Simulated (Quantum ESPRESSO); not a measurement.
Mo3AlN3C, a curve over strain

Simulated, not a measurement. The program is pw.x of Quantum ESPRESSO 7.5 (plane-wave density functional theory). The cell is made up: 8 atoms on a rocksalt lattice, with randomly drawn elements, strain and displacements, not relaxed. PseudoDojo standard norm-conserving files (v0.5 for PBE, v0.4.1 for LDA and PBEsol) set the functional; there is no spin polarisation, spin-orbit coupling or dispersion term, and the masses in the input are unused placeholders. A spin-polarised start on this cell or one of its family kept no moment above 0.05 Bohr magneton at the same smearing; a narrower smearing was not tried.

Seven runs add a strain to one cell (along z); the atoms follow the cell and are not relaxed. Stress in the table is positive in tension.

Input of the run at -0.0023:

```
&control calculation='scf', pseudo_dir='./dojo.nc.sr.pbe.v0_5.standard.upf', outdir='./o', disk_io='low', tprnfor=.true., tstress=.true. /
&system ibrav=0, nat=8, ntyp=4, nbnd=42, ecutwfc=84.00895049, nosym=.true., tot_charge=0,
 occupations='smearing', smearing='fd', degauss=0.0073498644
/
&electrons conv_thr=7.350e-09, electron_maxstep=60, /
ATOMIC_SPECIES
Al 1.0 Al.upf
C 1.0 C.upf
Mo 1.0 Mo.upf
N 1.0 N.upf
CELL_PARAMETERS angstrom
4.4666 0.0 0.0
0.0 4.4666 0.0
0.0 0.0 4.4563
ATOMIC_POSITIONS angstrom
Mo -0.0311 0.1457 0.0188
Mo 0.0672 2.3025 2.0401
Al 2.2159 0.1013 2.2475
Mo 2.1864 2.3733 0.074
N 2.17 -0.0217 -0.0171
C 2.2998 2.2498 2.1275
N 4.6191 0.0198 2.2651
N 4.4381 2.0752 -0.0617
K_POINTS automatic
7 7 7 1 1 1
```

| added strain | free energy less that of the input shown (eV) | stress xx (GPa) | stress yy (GPa) | stress zz (GPa) | stress xy (GPa) | pressure (GPa) | iterations |
| --- | --- | --- | --- | --- | --- | --- | --- |
| -0.0211 | -0.1394 | 20.76 | 12.63 | 9.52 | 0.36 | -14.30 | 17 |
| -0.0132 | -0.0905 | 21.82 | 13.84 | 12.85 | 0.33 | -16.17 | 17 |
| -0.0023 | 0.0000 | 23.19 | 15.40 | 16.92 | 0.30 | -18.50 | 16 |
| +0.0130 | 0.1651 | 24.96 | 17.43 | 21.68 | 0.25 | -21.36 | 19 |
| +0.0162 | 0.2044 | 25.31 | 17.83 | 22.54 | 0.25 | -21.90 | 19 |
| +0.0190 | 0.2401 | 25.62 | 18.17 | 23.27 | 0.24 | -22.36 | 17 |
| +0.0232 | 0.2953 | 26.06 | 18.68 | 24.28 | 0.23 | -23.01 | 19 |

A cubic fit gives a slope of stress zz against the added strain of 336 GPa at zero added strain, with the atoms clamped. Across the table the free energy follows the integral of the stress to within 0.8 meV. A rerun of one of the cells at a cutoff of 1437 eV and k mesh 9 x 9 x 9 moved values by no more than 0.003 eV in energy, 0.16 GPa in stress and 0.018 eV/Å in force.